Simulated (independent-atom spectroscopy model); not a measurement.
Computed as the mass-weighted sum of elemental attenuation coefficients from the Elam tables.

Problem. What fraction of a narrow beam of 661.7 keV photons passes 24 mm of Sr₁₈ThCl₄₀ (density 3.219 g/cm³)?

Solution. The formula mass is 3228 g/mol (xraylib weights).

| element | atoms | mass fraction | μ/ρ (cm²/g) | product |
| --- | --- | --- | --- | --- |
| Sr | 18 | 0.4887 | 0.07158 | 0.03498 |
| Th | 1 | 0.0719 | 0.1252 | 0.009001 |
| Cl | 40 | 0.4395 | 0.07454 | 0.03276 |

The sum is μ/ρ = 0.07674 cm²/g, so μ = 0.2470 cm⁻¹ and the transmission is exp(−μt) = 0.553.
